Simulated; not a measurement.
# BRh and its competing phases

The calculation used DFT PBE, scalar-relativistic, plane waves, PAW. Settings: cutoff 420 eV, Γ-centred meshes spaced at most about 0.3 Å⁻¹, and about 0.25 Å⁻¹ or finer for metals (2π included), Gaussian smearing. No spin polarisation.

Energies over the elements count from the elements' standard structures at the same level, with no fitted energy shifts.

All energies are static (0 K, no zero-point motion).

The competitors are the elements and 3 reference phases of this chemical system (from databases or known types: B4Rh5, BRh, BRh2), relaxed at the same level; other known phases may be missing.

The candidate was reached from: VRh type (Cmmm), changed on relaxing.

```cif
data_structure
_symmetry_space_group_name_H-M 'P 1'
_symmetry_Int_Tables_number 1
_cell_length_a 2.7054
_cell_length_b 2.7054
_cell_length_c 2.7054
_cell_angle_alpha 90.000
_cell_angle_beta 90.000
_cell_angle_gamma 90.000
_cell_volume 19.80
loop_
_atom_site_label
_atom_site_type_symbol
_atom_site_fract_x
_atom_site_fract_y
_atom_site_fract_z
_atom_site_occupancy
B1 B 0.50000 0.50000 0.50000 1
Rh1 Rh 0.00000 0.00000 0.00000 1
```

Task: Where does it stand against these competitors?

Result: Not the lowest form: another structure of the same formula lies lower. Its formation energy is 0.014 eV/atom. The lowest competing phase at this composition is this:

```
phase         space group             source  share of atoms  ΔE_f (eV/atom)
  BRh  P6_3/mmc (No. 194)  Materials Project          1.0000          -0.393
```

The candidate lies 0.41 eV/atom above this phase. The candidate matches no cell in the subsets of the Crystallography Open Database and the Materials Project at hand. A phase this far over the hull is unlikely to be made. It has the caesium chloride type.
